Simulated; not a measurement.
SiO$_{2}$:
```
CELL_PARAMETERS angstrom
      4.08159     0.00000     0.00000
      0.00000     5.04083     0.00000
      0.00000     0.00000     4.49592
ATOMIC_POSITIONS crystal
  Si 0.50000 0.34791 0.75000
  Si 0.50000 0.65209 0.25000
  Si 0.00000 0.15209 0.25000
  Si 0.00000 0.84791 0.75000
  O  0.26841 0.61716 0.58016
  O  0.73159 0.38284 0.41984
  O  0.23159 0.88284 0.08016
  O  0.76841 0.11716 0.91984
  O  0.76841 0.88284 0.41984
  O  0.23159 0.11716 0.58016
  O  0.73159 0.61716 0.91984
  O  0.26841 0.38284 0.08016
```

Tensor components refer to the Cartesian frame of this cell.

### Question
Give the high-frequency dielectric tensor and the Born effective charge tensors of the independent atoms from DFPT, plane-wave PAW PBEsol.

### Answer

ε∞:
```
3.48  0.00  0.00
0.00  3.57  0.00
0.00  0.00  3.62
```
Z* of atom 1 (Si), rows: field, columns: displacement, in e:
```
3.82  0.00  0.15
0.00  3.98  0.00
0.08  0.00  4.04
```
Z* of atom 5 (O), rows: field, columns: displacement, in e:
```
-1.91   0.49   0.36
 0.52  -1.99  -0.02
 0.28   0.08  -2.02
```

Space group Pbcn. The workflow started from a Materials Project entry (that database holds measured and hypothetical structures alike); the Crystallography Open Database copy checked does not list it. It is not the phase usual at ambient conditions (space group No. 92, 152, 154). The PBEsol relaxation kept the symmetry of its start; its stability against distortions is not shown here.

Potentials: the later of the program's two PAW sets.
